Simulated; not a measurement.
Given:

ZnO:
Space group Fm-3m (No. 225); a = b = c = 4.2650 Å, α = β = γ = 90.00°

| atom | site | symmetry | x | y | z |
|---|---|---|---|---|---|
| Zn | 4b | m-3m | 0.5000 | 0.5000 | 0.5000 |
| O | 4a | m-3m | 0.0000 | 0.0000 | 0.0000 |
(The calculation used a cell of 2 atoms; values per cell refer to that cell.)

This is the PBEsol-relaxed structure.

Problem. All from PBEsol in a plane-wave PAW code, unless another level is named. Give the electronic dielectric constant ε∞ (DFPT).

Solution. 5.43.

Problem. Predict the Born charges (a third of the trace).

Solution. Zn +2.41, O -2.41 e.

Problem. And the static dielectric constant ε0 (ions relaxed, cell fixed)?

Solution. 26.3.

This is a known high-pressure phase of the composition, computed here at zero pressure and temperature. The PBEsol relaxation kept the symmetry of its start; whether a distortion lowers the energy is not shown.

Potentials: the earlier of the program's two PAW sets. The files were generated under PBE; for other functionals the program regenerates the frozen cores, and for LDA and PBEsol the local potential too.
